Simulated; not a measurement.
Input:

Cu₃Au:
Space group Pm-3m (No. 221); a = 3.7355 Å, b = 3.7355 Å, c = 3.7355 Å, α = 90.00°, β = 90.00°, γ = 90.00°

| atom | site | symmetry | x | y | z |
|---|---|---|---|---|---|
| Cu | 3c | 4/mm.m | 0.0000 | 0.5000 | 0.5000 |
| Au | 1a | m-3m | 0.0000 | 0.0000 | 0.0000 |

This is the r²SCAN-relaxed structure.

All from r²SCAN in a plane-wave PAW code, unless another level is named. Give the formation energy from the elements (no fitted shifts).

-0.042 eV/atom.

What about the density of states at the Fermi level?

0.26 states/eV per atom (mean over ±0.08 eV).

The r²SCAN relaxation kept the symmetry of its start. The run is not spin-polarised. The references are the lowest solids computed at this level, not always the standard phases. Spin–orbit coupling is left out wherever it is not named.

Potentials: the earlier of the program's two PAW sets. The files were generated under PBE; for other functionals the program regenerates the frozen cores, and for LDA and PBEsol the local potential too.
